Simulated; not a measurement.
InGaP$_{2}$:
```
CELL_PARAMETERS angstrom
      2.02674     1.17014     6.64481
     -2.02674     1.17014     6.64481
      0.00000    -2.34027     6.64481
ATOMIC_POSITIONS crystal
  In 0.49949 0.49949 0.49949
  Ga 0.99978 0.99978 0.99978
  P  0.88050 0.88050 0.88050
  P  0.37024 0.37024 0.37024
```

PBE (plane waves, PAW) gives a gap of 0.53 eV without spin–orbit coupling, maximum at Γ, minimum at Γ.

What happens when spin–orbit coupling is switched on?

The gap shrinks by 0.03 eV, to 0.50 eV; maximum at Γ, minimum at Γ.

Give the electron effective mass with spin–orbit coupling.

0.057, 0.057, 0.083 mₑ (principal values).

Give the hole effective mass with spin–orbit coupling.

0.096, 0.096, 1.1 mₑ (principal values).

Give the Z2 indices of the occupied bands with spin–orbit coupling.

0;(000).

Space group R3m. The workflow started from a Materials Project entry (that database holds measured and hypothetical structures alike); the Crystallography Open Database copy checked does not list it. With In and Ga taken as one species the cell has the higher symmetry F-43m, so it may be an ordered model of a mixed-site phase. Whether it is the stable phase at ambient conditions was not checked. The cell was relaxed with PBE under the symmetry of its start; of distortions, only those at the zone centre were tested.

Potentials: the later of the program's two PAW sets.
